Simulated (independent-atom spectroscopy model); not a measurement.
Simulated microprobe data: single-scattering Monte Carlo (8000 tracks, Dirac elastic cross sections, Joy-Luo stopping), k-ratios against notional pure-element standards, absorption on the way out, no fluorescence or Coster-Kronig feeding. H to Be give no line.

Question: At 15 keV and take-off angle 52.5° a compound of density 7.621 g/cm³ gives the k-ratios La Lα 0.270, Ni Kα 0.0997, Sn Lα 0.594. It holds only these elements. What is its simplest formula?

Answer: The composition follows by iterating the matrix correction: La₃Ni₂Sn₇, with mass fractions La 30.5 %, Ni 8.6 %, Sn 60.9 %. The matrix corrections, mass fraction over k-ratio, are La 1.13, Ni 0.86, Sn 1.02; the escaping fractions of the generated X-rays are La 0.88, Ni 0.95, Sn 0.91.

Run: 0.66 s of CPU time on 1 thread of Intel(R) Xeon(R) Processor @ 2.60GHz (shared host), peak memory 0.87 GiB. The time includes the standards where they had not yet been cached.
